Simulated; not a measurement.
SnMo2C:
```cif
data_C2Mo4Sn2
_chemical_formula_sum 'Sn2 Mo4 C2'
_space_group_name_H-M_alt 'P63/mmc'
_space_group_IT_number 194
_space_group_name_Hall '-P 6c 2c'
_cell_length_a 3.15805
_cell_length_b 3.15805
_cell_length_c 13.37251
_cell_angle_alpha 90.000
_cell_angle_beta 90.000
_cell_angle_gamma 120.000
loop_
_atom_site_label
_atom_site_type_symbol
_atom_site_symmetry_multiplicity
_atom_site_Wyckoff_symbol
_atom_site_fract_x
_atom_site_fract_y
_atom_site_fract_z
_atom_site_occupancy
Sn1 Sn 2 d 0.66667 0.33333 0.25000 1
Mo1 Mo 4 f 0.33333 0.66667 0.08106 1
C1 C 2 a 0.00000 0.00000 0.00000 1
```

This is the PBEsol-relaxed structure.

Question: All from plane-wave PAW PBEsol, unless another level is named. Predict the electronic character.

Answer: metallic (no gap).

Question: And the density of states at the Fermi level?

Answer: 0.65 states/eV per atom (mean over ±0.08 eV).

Question: Give the formation energy from the elements (no fitted shifts).

Answer: -0.062 eV/atom.

Question: And the gap with spin–orbit coupling?

Answer: none (metallic).

Space group P6_3/mmc. The start of the workflow was typed in or built on a structure type; neither database checked (COD, Materials Project) lists it. Whether it is the stable phase at ambient conditions was not checked. The cell was relaxed with PBEsol under the symmetry of its start; its stability against distortions is not shown here. No spin polarisation was allowed. The references are the lowest solids computed at this level, not always the standard phases. Spin–orbit coupling is left out wherever it is not named.

Potentials: the earlier of the program's two PAW sets. The files were generated under PBE; for other functionals the program regenerates the frozen cores, and for LDA and PBEsol the local potential too.
